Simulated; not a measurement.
GeMo3:
```yaml
crystal:
  lattice:
    - [4.95901, 0.00000, 0.00000]
    - [0.00000, 4.95901, 0.00000]
    - [0.00000, 0.00000, 4.95901]
  atoms:
    - { symbol: Ge, position: [0.00000, 0.00000, 0.00000] }
    - { symbol: Ge, position: [0.50000, 0.50000, 0.50000] }
    - { symbol: Mo, position: [0.25000, 0.00000, 0.50000] }
    - { symbol: Mo, position: [0.75000, 0.00000, 0.50000] }
    - { symbol: Mo, position: [0.50000, 0.75000, 0.00000] }
    - { symbol: Mo, position: [0.50000, 0.25000, 0.00000] }
    - { symbol: Mo, position: [0.00000, 0.50000, 0.75000] }
    - { symbol: Mo, position: [0.00000, 0.50000, 0.25000] }
```

Relaxed with PBE. Special points in fractions of this cell's reciprocal vectors: Γ (0.000, 0.000, 0.000); X (0.000, 0.500, 0.000); M (0.500, 0.500, 0.000); R (0.500, 0.500, 0.500).

List the band energies nearest the Fermi level at these points for plane-wave PAW PBE.

In eV from the Fermi level; about four levels below and three above (degenerate sets whole), none deeper than 8.9 eV; points with the same levels are listed once.

```json
[
 {"k": "Γ", "below": "-2.03 -2.03 -2.03 -1.53 -1.53", "above": "1.08 1.08 1.08"},
 {"k": "X", "below": "-2.35 -2.35 -1.73 -1.73", "above": "0.17 0.17 0.86 0.86"},
 {"k": "M", "below": "-0.81 -0.81 -0.64 -0.50 -0.21", "above": "0.12 0.90 1.06 1.06"},
 {"k": "R", "below": "-1.23 -1.23 -1.23 -1.23 -1.23 -1.23", "above": "1.14 1.14 1.14 1.14 1.14 1.14"}
]
```

Space group Pm-3n (A15 (Cr3Si type)). The first step of the workflow began from a Materials Project structure, measured or hypothetical; the Crystallography Open Database copy checked does not list it. Its standing as an ambient phase is unchecked. Symmetry was held in the PBE relaxation; whether a distortion lowers the energy is not shown. No spin polarisation was allowed. Scalar-relativistic: spin–orbit coupling is off unless named, which matters more the heavier the elements.

Potentials: the earlier of the program's two PAW sets.
